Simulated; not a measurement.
Ca3PdI: settings compared

Input:

```yaml
crystal:
  lattice:
    - [5.191323, 0.0, 0.0]
    - [0.0, 5.191323, 0.0]
    - [0.0, 0.0, 5.191323]
  atoms:
    - { symbol: I, position: [0.5, 0.5, 0.5] }
    - { symbol: Pd, position: [0.0, 0.0, 0.0] }
    - { symbol: Ca, position: [0.0, 0.5, 0.5] }
    - { symbol: Ca, position: [0.5, 0.0, 0.5] }
    - { symbol: Ca, position: [0.5, 0.5, 0.0] }
  symmetry: { tolerance: 0.0003 }
kpoints:
  mp_grid: { grid: [4, 4, 4], shift: [0, 0, 0] }
magnetization:
  spin_polarized: false
scf:
  occupations: { method: fermi_dirac, width: 0.0157 }
hamiltonian:
  pseudopotentials: { kind: paw }
  xc: r2scan
basis:
  ecutwfc: 500
output:
  forces: true
  stress: true
  eigenvalues: true
  write_density: true
  write_potential: true
  elf: true
  volumetric_format: npy
relax:
  max_steps: 40
  cell: {}
```

Run with:

```bash
dft run input.yaml --threads 1 --pin off --max-ram 2560MiB --backend cpu --events-out ev --progress --plain --runs-dir out
```

Origin of the cell: a known structure type with other elements, at an estimated volume, so it need not be a known compound.

Output of this run (shortened):

```
SCF iter   1: F=—  HF=-19975.915373 eV  Δρ=9.43e-3  dr2=1.83e-1  dr2_τ=4.06e-2
SCF iter   2: F=—  HF=-19976.177452 eV  Δρ=6.07e-3  dr2=3.90e-2  dr2_τ=7.76e-3  defer=7
SCF iter   3: F=—  HF=-19976.175030 eV  Δρ=2.36e-3  dr2=9.16e-3  dr2_τ=3.04e-4  defer=7
SCF iter   4: F=—  HF=-19976.173506 eV  Δρ=6.07e-4  dr2=7.50e-4  dr2_τ=3.08e-5  defer=7
SCF iter   5: F=—  HF=-19976.173670 eV  Δρ=2.25e-4  dr2=8.67e-5  dr2_τ=1.60e-6  defer=7
SCF iter   6: F=—  HF=-19976.173695 eV  Δρ=4.99e-5  dr2=6.28e-6  dr2_τ=1.74e-7  defer=7
SCF iter   7: F=—  HF=-19976.173697 eV  Δρ=1.81e-5  dr2=4.61e-7  dr2_τ=1.13e-8  defer=7
SCF iter   8: F=-19976.173697 eV  HF=-19976.173697 eV  Δρ=5.17e-6  dr2=6.58e-8  dr2_τ=9.01e-10
relax step   1: F+E_penalty+E_count = -19976.173697 eV  Δ(F+E_penalty+E_count) = +0.000e0 eV  max|allowed force component| = 0.0 eV/Å  Δτ_max = 0.0000 Å  P = +14.468 GPa  Ω = 139.905 Å³  (8 S […]
relax step   2: F+E_penalty+E_count = -19977.438830 eV  Δ(F+E_penalty+E_count) = -1.265e0 eV  max|allowed force component| = 0.0 eV/Å  Δτ_max = 0.0000 Å  P = +5.550 GPa  Ω = 161.380 Å³  energ […]
relax step   3: F+E_penalty+E_count = -19977.802266 eV  Δ(F+E_penalty+E_count) = -3.634e-1 eV  max|allowed force component| = 0.0 eV/Å  Δτ_max = 0.0000 Å  P = +1.708 GPa  Ω = 178.368 Å³  ener […]
relax step   4: F+E_penalty+E_count = -19977.854994 eV  Δ(F+E_penalty+E_count) = -5.273e-2 eV  max|allowed force component| = 0.0 eV/Å  Δτ_max = 0.0000 Å  P = +0.355 GPa  Ω = 187.117 Å³  ener […]
relax step   5: F+E_penalty+E_count = -19977.857305 eV  Δ(F+E_penalty+E_count) = -2.311e-3 eV  max|allowed force component| = 0.0 eV/Å  Δτ_max = 0.0000 Å  P = -0.006 GPa  Ω = 189.859 Å³  ener […]
relax step   6: F+E_penalty+E_count = -19977.874339 eV  Δ(F+E_penalty+E_count) = -1.703e-2 eV  max|allowed force component| = 0.0 eV/Å  Δτ_max = 0.0000 Å  P = -0.002 GPa  Ω = 189.859 Å³  stress off target by 1.88e-3 GPa […]
SCF 6 converged in 10 iterations: F = -19977.874339 eV  dr2 = 5.37e-12
basis re-selected at this cell: Δ(F+E_penalty+E_count) = -1.703e-2 eV, ΔP = +0.004 GPa vs the last step (what re-selecting the basis moved, of the pressure what is left beyond the Pulay corre […]
SCF converged after 10 iterations
Free energy (F): -19977.874339 eV
Harris-Foulkes:  -19977.874339 eV  (|F-HF|=0.00e0)
Internal energy: -19977.856719 eV  (E = F + TS)
E sigma→0 (E₀):  -19977.865529 eV
Entropy (-TS):   -0.017621 eV (-3.524 meV/atom)
Fermi energy:    6.505420 eV
--- Per-component energies (eV) ---
  E_band       = -1351.016578
  E_kinetic    = 1534.056075
  E_local      = -8107.790732  (includes V_loc(G=0)·N_el)
  E_nonlocal   = 318.999607
  E_hartree    = 3375.406988
  E_xc         = -685.251797
  E_vxc        = -946.242693  (∫ρ·V_xc dr)
  E_paw        = -11203.878542  (= ΣΔE_a)
  E_vpaw       = -961.696323  (= ΣTr[D̂ρ^β])
  E_aug_tail   = 0.000072  (compensation charges beyond the density's cutoff)
  E_vtau       = 60.843442  (kinetic-family band-sum trace: ∫τ·v_τ [+ j·A + Jᵃ·Aᵃ] dr)
  E_ewald      = -5208.357361
  E_core_change = -1.041029  (= ΣΔE_core)
  E_smearing   = -0.017621  (= −TS)
  Σ components = -19977.874339   (vs F -19977.874339, Δ=0.00e0)
--- Forces (eV/Å), atoms counted from 1 ---
  atom   1  I     -0.000000     0.000000     0.000000
  atom   2  Pd    -0.000000    -0.000000    -0.000000
  atom   3  Ca     0.000000    -0.000000     0.000000
  atom   4  Ca    -0.000000     0.000000     0.000000
  atom   5  Ca     0.000000     0.000000     0.000000
  max |Σ_I F_I| component: 0.0 eV/Å
--- Stress (GPa, compression-positive) ---
       -0.001880      -0.000000      -0.000000
       -0.000000      -0.001880      -0.000000
       -0.000000      -0.000000      -0.001880
  P = ⅓ Tr σ = -0.0019 GPa (-0.019 kbar)
--- Relaxed structure (5 steps of the walk, 5 accepted, 1 SCFs on fresh bases) ---
  F+E_penalty+E_count = -19977.874339 eV   max|allowed force component| = 0.0 eV/Å   (the final SCF, on the basis selected at the relaxed cell)
  cell:  # Å, volume = 189.8586 Å³
    - [5.747470, 0.0, 0.0]
    - [0.0, 5.747470, 0.0]
    - [0.0, 0.0, 5.747470]
  atoms:
    - { symbol: I, position: [0.500000, 0.500000, 0.500000] }
    - { symbol: Pd, position: [0.0, 0.0, 0.0] }
    - { symbol: Ca, position: [0.0, 0.500000, 0.500000] }
    - { symbol: Ca, position: [0.500000, 0.0, 0.500000] }
    - { symbol: Ca, position: [0.500000, 0.500000, 0.0] }
```

The same input was run again with these changes:

1. `hamiltonian.dispersion` default → d4
2. `scf.algorithm` default → density_mixing
3. `scf.occupations.width` 0.0157 → default; `scf.occupations.method` fermi_dirac → tetrahedron_uncorrected; `accuracy` default → high; `hamiltonian.xc` r2scan → pbesol
4. `crystal.symmetry` { tolerance: 0.0003 } → { detect: false }; `scf.initial_density.chi_scale` default → 0.3

```
 run          end  SCF iterations  volume (Å³/atom)  max force component (eV/Å)  moment (μB)  ΔE(σ→0) (meV/atom)
base    converged              54             37.97                       0.000            –                   0
   1    converged              54             37.29                       0.000            –                   –
   2    converged              54             37.97                       0.000            –                0.00
   3    converged              46             36.20                       0.000            –                   –
   4  cut by time             118                 –                           –            –                   –
```

Energies are compared only where functional, datasets, charge and starting cell are the same.

Caveats of the base run: no moments, though an odd count or open d shells may carry them; no spin-orbit coupling, though heavy elements are present; the k mesh is coarse if the cell is a metal; the relaxation held the start's symmetry, so the end may be a saddle point.

Run 3: forces and stress under tetrahedra may miss the slope of the energy.

The base run ran for 69 s of wall time on 1 CPU thread(s) of a shared host, from the program's own first density.
